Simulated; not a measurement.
Input:

Input:
```yaml
crystal:
  lattice:
    - [-1.6484010866, 1.6484010866, 1.6484010866]
    - [1.6484010866, -1.6484010866, 1.6484010866]
    - [1.6484010866, 1.6484010866, -1.6484010866]
  atoms:
    - { symbol: Nb, position: [0.0, 0.0, 0.0] }
kpoints:
  mp_grid: { grid: [17, 17, 17] }
  band_path:
    path:
      - [[0.0, 0.0, 0.0], [0.5, -0.5, 0.5], [0.0, 0.0, 0.5], [0.0, 0.0, 0.0], [0.25, 0.25, 0.25], [0.5, -0.5, 0.5]]  # Γ-H-N-Γ-P-H
      - [[0.25, 0.25, 0.25], [0.0, 0.0, 0.5]]  # P-N
    npoints: 18
hamiltonian:
  xc: r2scan
  dispersion: d4
  pseudopotentials: { paw: { folder: ./paw }, kind: paw }
scf:
  n_extra_bands: 8
  convergence: { dr2_threshold: 0.0000000001 }
  occupations: { method: gaussian, width: 0.1 }
checkpoint: { write: metal.run }
output:
  forces: true
  stress: true
  eigenvalues: true
  cutoff_correction: 700 eV
  dos:
    e_range: [-15.0, 12.0]
    de: 0.05
    nscf_kmesh: { grid: [26, 26, 26] }
    projected: { site_lists: { cell: [Nb] } }
```

Output (shortened):

```
Pseudopotential: Nb, paw, valence charge 13
Functional definition: r2SCAN
Crystal: 1 atoms, lattice volume = 17.916 Å³
Basis set: ecut = 500 eV, 459 PW (Γ), exchange–correlation on 96×96×96 points (64 copies of the dense FFT grid, shifted against one another)
Bands: 15, of which v1, the nominal top of the filled ones, is band 7 counted from 1 (6 counted from 0)
Symmetry: 48 space group operations
Space group: Im-3m (ITA 229), of the structure as read, at distance tolerance 2.6e-5 Å
k-points: 165 of 4913
SCF iter   1: F=—  HF=-4564.103790 eV  |F-HF|=—  |Δ(HF+E_count)|=         —  Δρ=7.66e-2  dr2=1.22e0  dr2_τ=1.76e-2  ethr=3.10e-3  ⟨swp⟩=5.4  Hψ=13240  notcnv=0  defer=4
preconditioner: auto → none
SCF iter   2: F=—  HF=-4563.748040 eV  |F-HF|=—  |Δ(HF+E_count)|=   3.56e-1  Δρ=2.52e-2  dr2=6.01e-2  dr2_τ=3.74e-2  ethr=3.10e-3  ⟨swp⟩=2.5  Hψ=5741  notcnv=0  defer=414
SCF iter   3: F=—  HF=-4563.764293 eV  |F-HF|=—  |Δ(HF+E_count)|=   1.63e-2  Δρ=1.01e-2  dr2=6.86e-3  dr2_τ=8.17e-4  ethr=4.62e-4  ⟨swp⟩=3.0  Hψ=3766  notcnv=0  defer=414
SCF iter   4: F=—  HF=-4563.768254 eV  |F-HF|=—  |Δ(HF+E_count)|=   3.96e-3  Δρ=7.16e-4  dr2=3.32e-5  dr2_τ=6.25e-6  ethr=5.28e-5  ⟨swp⟩=2.0  Hψ=3124  notcnv=0  defer=414
SCF iter   5: F=—  HF=-4563.768298 eV  |F-HF|=—  |Δ(HF+E_count)|=   4.42e-5  Δρ=9.98e-5  dr2=1.08e-6  dr2_τ=2.68e-7  ethr=2.56e-7  ⟨swp⟩=2.5  Hψ=3052  notcnv=0  defer=414
SCF iter   6: F=—  HF=-4563.768298 eV  |F-HF|=—  |Δ(HF+E_count)|=   1.06e-7  Δρ=1.24e-5  dr2=1.31e-8  dr2_τ=1.21e-9  ethr=8.28e-9  ⟨swp⟩=2.4  Hψ=3179  notcnv=0  defer=414
SCF iter   7: F=-4563.768298 eV  HF=-4563.768298 eV  |F-HF|=1.82e-12  |Δ(HF+E_count)|=   8.19e-9  Δρ=6.55e-7  dr2=4.97e-11  dr2_τ=1.56e-11  ethr=1.00e-12  ⟨swp⟩=8.0  Hψ=12642  notcnv=0
SCF 1 converged in 7 iterations: F = -4563.768298 eV  dr2 = 4.97e-11
NSCF: frozen V_eff on 110 k-points
NSCF: frozen V_eff on 511 k-points
SCF converged after 7 iterations
Free energy (F): -4563.768298 eV
Harris-Foulkes:  -4563.768298 eV  (|F-HF|=1.82e-12)
Internal energy: -4563.761311 eV  (E = F + TS)
E sigma→0 (E₀):  -4563.764805 eV
Entropy (-TS):   -0.006987 eV (-6.987 meV/atom)
Estimated correction to a cutoff of 700 eV: -0.003220 eV
Fermi energy:    17.849611 eV
--- Per-component energies (eV) ---
  E_band       = -76.677051
  E_kinetic    = 372.788743
  E_local      = -641.584619  (includes V_loc(G=0)·N_el)
  E_nonlocal   = 94.773107
  E_hartree    = 212.795051
  E_xc         = -159.541272
  E_vxc        = -222.360286  (∫ρ·V_xc dr)
  E_paw        = -3099.537286  (= ΣΔE_a)
  E_vpaw       = -119.983395  (= ΣTr[D̂ρ^β])
  E_aug_tail   = 0.000023  (compensation charges beyond the density's cutoff)
  E_vtau       = 14.099108  (kinetic-family band-sum trace: ∫τ·v_τ [+ j·A + Jᵃ·Aᵃ] dr)
  E_ewald      = -1343.153155
  E_disp       = -0.109474  (pairwise vdW)
  E_core_change = -0.192430  (= ΣΔE_core)
  E_smearing   = -0.006987  (= −TS)
  E_closure    =  0.000000  (closes the sum)
  Σ components = -4563.768298   (vs F -4563.768298, Δ=0.00e0)
  [band-id]    e_kinetic+e_local+e_nonlocal+2·e_hartree+e_vxc+e_vpaw+e_augmentation_tail+e_vtau = -76.677216   (vs E_band -76.677051, Δ=-1.65e-4)
--- Forces (eV/Å), atoms counted from 1 ---
  atom   1  Nb     0.00000000     0.00000000     0.00000000
  max |Σ_I F_I| component: 0.0 eV/Å
--- Stress (GPa, compression-positive) ---
       -0.008509       0.000000       0.000000
        0.000000      -0.008509       0.000000
        0.000000       0.000000      -0.008509
  P = ⅓ Tr σ = -0.0085 GPa (-0.085 kbar)
--- Band table (eV; the first three rows and the last of 165) ---
  k-point 0: bands = ["-38.2799", "-12.8030", "-12.8030", "-12.8030", "11.5870", "18.3008", "18.3008", "18.3008", "21.4392", "21.4392", "32.6311", "32.6311", "32.6311", "44.0404", "44.0404"]
  k-point 1: bands = ["-38.2708", "-12.8567", "-12.8191", "-12.8034", "11.7382", "18.2054", "18.2768", "18.4443", "21.2893", "21.4380", "32.7559", "32.8912", "32.9750", "42.8319", "43.6343"]
  k-point 2: bands = ["-38.2446", "-13.0090", "-12.8650", "-12.8048", "12.1689", "17.9446", "18.1750", "18.8686", "20.9826", "21.4436", "33.0542", "33.6435", "33.8169", "41.0893", "42.6520"]
  k-point 164: bands = ["-37.8160", "-13.8030", "-13.7929", "-13.7929", "13.9772", "14.0015", "23.4610", "23.4610", "23.6887", "27.2310", "27.8057", "27.8057", "38.0418", "39.1705", "39.2313"]
```

Cost: about 15 core-seconds (a rough figure) on shared cores.

The r²SCAN+D4 relaxation kept the symmetry of its start. No spin polarisation was allowed. The pairwise dispersion correction was not fitted to metals. Scalar-relativistic: spin–orbit coupling is off unless named, which matters more the heavier the elements.

Potentials: the earlier of the program's two PAW sets. The files were generated under PBE; for other functionals the program regenerates the frozen cores, and for LDA and PBEsol the local potential too.

The program is a plane-wave DFT code.
